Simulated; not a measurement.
# Profile along the Nb–O line in KNbO3 (tetragonal-perovskite type, space group P4mm)

KNbO3 (tetragonal-perovskite type, space group P4mm)

```
CELL_PARAMETERS angstrom
      3.96940     0.00000     0.00000
      0.00000     3.96940     0.00000
      0.00000     0.00000     4.06840
ATOMIC_POSITIONS crystal
  Nb 0.50000 0.50000 0.44876
  K  0.00000 0.00000 0.93383
  O  0.50000 0.50000 0.90559
  O  0.50000 0.00000 0.40891
  O  0.00000 0.50000 0.40891
```

Fields along a shortest Nb–O line of a (010) plane (1.86 Å), from Nb to O, interpolated on the slice's grid (step about 0.2 Å). These are PBEsol (plane waves to 420 eV, PAW, scalar-relativistic) values and carry that method's errors. k mesh 8×8×8. Near the nuclei the fields are pseudised (PAW); where an atom keeps semicore shells as valence, they peak there. KNbO3 is run without spin polarisation. KNbO3 was relaxed with its symmetry unable to fall. The PAW data are the program's earlier set. This is a high-temperature form of KNbO3.

| distance from Nb (Å) | valence electron density (e/Å³) | electron localisation function |
|---|---|---|
| 0.00 | 4.51 | x |
| 0.19 | 4.94 | x |
| 0.37 | 5.09 | x |
| 0.56 | 3.75 | 0.70 |
| 0.74 | 2.06 | 0.49 |
| 0.93 | 1.24 | 0.30 |
| 1.12 | 1.41 | 0.55 |
| 1.30 | 2.60 | 0.78 |
| 1.49 | 4.99 | x |
| 1.67 | 7.61 | x |
| 1.86 | 8.43 | x |

x: too close to a nucleus for the ELF to mean much.

Density on the Nb–O line (1.86 Å) at its density minimum, 1.0 Å from Nb: 1.20 e/Å³. ELF at that point: 0.3.
